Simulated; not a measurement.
# SiGeO4: ⁷³Ge NMR of the central transition

Cell: a computed structure from the Materials Project (it need not be an observed phase), relaxed with PBE at fixed cell and then changed (all 2 Si of one site replaced by Ge, ions relaxed).

Space group P2_1 (No. 4); a = 4.9308, b = 8.1797, c = 5.0051 Å, β = 118.37°.

| site | Wyckoff | site symmetry | x | y | z |
| --- | --- | --- | --- | --- | --- |
| Si | 2a | 1 | 0.5432 | 0.9374 | 0.3379 |
| Ge | 2a | 1 | 0.7847 | 0.5621 | 0.3140 |
| O5 | 2a | 1 | 0.4432 | 0.9264 | 0.6053 |
| O6 | 2a | 1 | 0.6429 | 0.7588 | 0.2830 |
| O7 | 2a | 1 | 0.1754 | 0.5668 | 0.5837 |
| O8 | 2a | 1 | 0.7595 | 0.5036 | 0.9659 |

One atom of each set is listed.

Level of theory: DFT, PBE, plane waves and PAW (field gradients read without the response of the frozen cores, which leaves them typically 4 to 6 % off), scalar-relativistic, 420 eV cutoff, Γ-centred 5×3×5 k-points, Fermi–Dirac smearing 0.02 eV.

⁷³Ge has I = 9/2 and Q = -196.0 mb (Pyykkö 2018); at 16.4 T its Larmor frequency is ν₀ = 24.4 MHz. Only the quadrupole interaction is simulated: positions count from each site's isotropic chemical shift, and shift anisotropy, dipolar and J coupling are left out.

Question: What does the ⁷³Ge spectrum (static powder) show for each site?

Answer: 

| site | first shell | C_Q (MHz) | η | P_Q (MHz) | δ_QIS (ppm) | breadth (kHz) |
| --- | --- | --- | --- | --- | --- | --- |
| Ge | 4 O at 1.73–1.76 Å | -7.36 | 0.81 | 8.12 | -153 | 27.8 |

δ_QIS = −(ν_Q²/30ν₀²)[I(I+1) − 3/4](1 + η²/3) × 10⁶ ppm with ν_Q = 3|C_Q|/[2I(2I−1)]; it falls as 1/B₀² in ppm, and the breadth as 1/B₀ in kHz.

The relaxation (8 steps) took 2 min of wall time (2 min of CPU time) and 0.61 GiB at its peak, on 1 thread of Intel Xeon Platinum 8488C (Sapphire Rapids) (x86_64; 16 cores open to the job, memory cap 3.0 GiB, no GPU), a shared host with a load of 0.1 a core.
